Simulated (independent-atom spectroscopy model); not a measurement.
**Angle-resolved photoemission from 4.2 nm TiSi₂ on Al₂O₃**

Model calculation of the angle-resolved photoelectron peak ratio of a uniform film on a substrate, with effective attenuation lengths from TPP-2M inelastic mean free paths (nominal band gaps) corrected for elastic scattering by the single-scattering albedo, Dirac-Hartree-Slater cross sections, magic-angle geometry in the dipole approximation. Angles are from the surface normal. Film TiSi₂ (3.73 g/cm³) on Al₂O₃ (3.95 g/cm³), photon energy 1486.7 eV, peaks Ti 2p3/2 (film) and O 1s (substrate).

Attenuation lengths: 1.90 nm for the film peak in the film, 1.77 nm for the substrate peak in the film and 2.06 nm in the substrate.

The ratio is R = R∞·[1 − exp(−d/(L_f cos θ))]/exp(−d/(L_s cos θ)), with L_f and L_s the first two lengths and R∞ = 0.4976 the ratio of the bulk signals, which holds the third.

| emission angle (°) | film/substrate ratio |
| --- | --- |
| 0 | 4.73 |
| 10 | 4.92 |
| 20 | 5.59 |
| 30 | 7.06 |
| 40 | 10.3 |
| 45 | 13.5 |
| 50 | 19.2 |
| 55 | 30.2 |
